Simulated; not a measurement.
BeO:
```xyz
4
Lattice="2.6928 0.0000 0.0000 -1.3464 2.3320 0.0000 0.0000 0.0000 4.3726" Properties=species:S:1:pos:R:3 pbc="T T T"
Be     0.0000     1.5547     4.3722
Be     1.3464     0.7773     2.1859
O      0.0000     1.5547     1.6511
O      1.3464     0.7773     3.8374
```

Relaxed with PBEsol. Independent-particle spectrum: no excitons, no local fields, no scissors shift; 0.1 eV broadening; ε₁ of the summed bands alone.

Question: Tabulate the dielectric function from plane-wave PAW PBEsol.

Answer: 

```csv
E (eV),ε₁ xx,ε₂ xx,ε₁ zz,ε₂ zz
0.0,3.00,0.00,3.06,0.00
0.4,3.00,0.00,3.06,0.00
0.8,3.01,0.00,3.07,0.00
1.2,3.02,0.00,3.08,0.00
1.6,3.03,0.00,3.09,0.00
2.0,3.05,0.00,3.11,0.00
2.4,3.07,0.00,3.13,0.00
2.8,3.10,0.00,3.16,0.00
3.2,3.13,0.00,3.20,0.00
3.6,3.17,0.00,3.24,0.00
4.0,3.21,0.00,3.29,0.00
4.4,3.27,0.00,3.35,0.00
4.8,3.33,0.00,3.42,0.00
5.2,3.40,0.00,3.50,0.00
5.6,3.49,0.00,3.60,0.00
6.0,3.59,0.00,3.71,0.00
6.4,3.72,0.00,3.86,0.00
6.8,3.89,0.00,4.04,0.00
7.2,4.12,0.00,4.31,0.00
7.6,4.57,0.17,4.82,0.23
8.0,4.63,0.52,4.91,0.60
8.4,4.71,0.68,5.04,0.83
8.8,4.89,0.81,5.25,1.03
9.2,5.17,0.96,5.56,1.26
9.6,5.64,1.17,6.11,1.57
10.0,6.78,1.65,7.50,2.21
10.4,6.09,3.82,5.90,6.63
10.8,6.01,4.54,3.80,5.86
11.2,4.14,6.73,2.72,5.37
11.6,2.66,5.47,2.73,6.12
12.0,1.87,5.00,1.02,4.93
```

Question: From ε at 8.1 eV (xx: 4.64 + 0.57i), find n, k, the normal reflectivity and the absorption coefficient.

Answer: n = 2.16, k = 0.132, R = 14 %, α = 2kE/ħc = 110000 cm⁻¹.

With all bands, ε∞ without local fields is 3.19 (xx = yy), 3.25 (zz). DFPT, with local fields, gives 3.11 (xx = yy), 3.17 (zz).

Space group P6_3mc (wurtzite). The cell was relaxed with PBEsol under the symmetry of its start; phonons on a q-mesh show no instability.

Potentials: the earlier of the program's two PAW sets. The files were generated under PBE; for other functionals the program regenerates the frozen cores, and for LDA and PBEsol the local potential too.
